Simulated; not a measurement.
```yaml
crystal:
  lattice:
    - [0.0, 3.2792684084, 3.2792684084]
    - [3.2792684084, 0.0, 3.2792684084]
    - [3.2792684084, 3.2792684084, 0.0]
  atoms:
    - { symbol: Fr, position: [0.5, 0.5, 0.5] }
    - { symbol: F, position: [0.0, 0.0, 0.0] }
basis:
  ecutwfc: 600
  ecutrho_ratio: 5
kpoints:
  mp_grid: { grid: [8, 8, 8] }
hamiltonian:
  xc: pbesol
scf:
  occupations: { method: gaussian, width: 0.05 }
output:
  forces: true
  stress: true
  eigenvalues: true
```

Task: What does this input ask for?

Result: It asks for a single-point calculation of FrF with PBEsol (scalar-relativistic), a cutoff of 600 eV (density cutoff 5 times that), a Γ-centred 8×8×8 mesh and Gaussian smearing of 0.05 eV, without spin polarisation. Forces, stress and eigenvalues are wanted.

Task: How large is the problem?

Result: 26 valence electrons, 2397 plane waves at Γ, 48 symmetry operations and 29 irreducible k-points; it took 10 SCF iterations in all.

Launched as:
```sh
dft run input.yaml --threads 4 --pin off --max-ram 4096MiB --backend cpu --events-out ev --progress --plain --runs-dir out
```

The cell came from substitution into a structure type; no database entry of this phase was matched, which doesn't show that none exists.

Cost: the PBEsol single point behind this (2 atoms in its input) needed 3.7 s of wall time on 4 threads (processor not recorded). The program was a development build.
